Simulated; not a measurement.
Here is the system:

CdTe (rock salt, Fm-3m), a = b = c = 5.998 Å, α = β = γ = 90.00°; the cell used has 2 atoms.

This is the PBEsol-relaxed structure.

**Question.** All from DFT-PBEsol with PAW potentials, unless another level is named. Give the Young's modulus.

**Answer.** 60.0 GPa.

**Question.** Predict the elastic constants (relaxed ions, GPa).

**Answer.** C11 = 103, C12 = 33.3, C44 = 17.0.

This is a known high-pressure phase of the composition, computed here at zero pressure and temperature. The PBEsol relaxation kept the symmetry of its start; whether a distortion lowers the energy is not shown. As this level gives no gap, shear constants depend on the k-mesh and smearing (Fermi–Dirac, 0.1 eV here). Scalar-relativistic: spin–orbit coupling is off unless named, which matters more the heavier the elements.

Potentials: the earlier of the program's two PAW sets. The files were generated under PBE; for other functionals the program regenerates the frozen cores, and for LDA and PBEsol the local potential too.
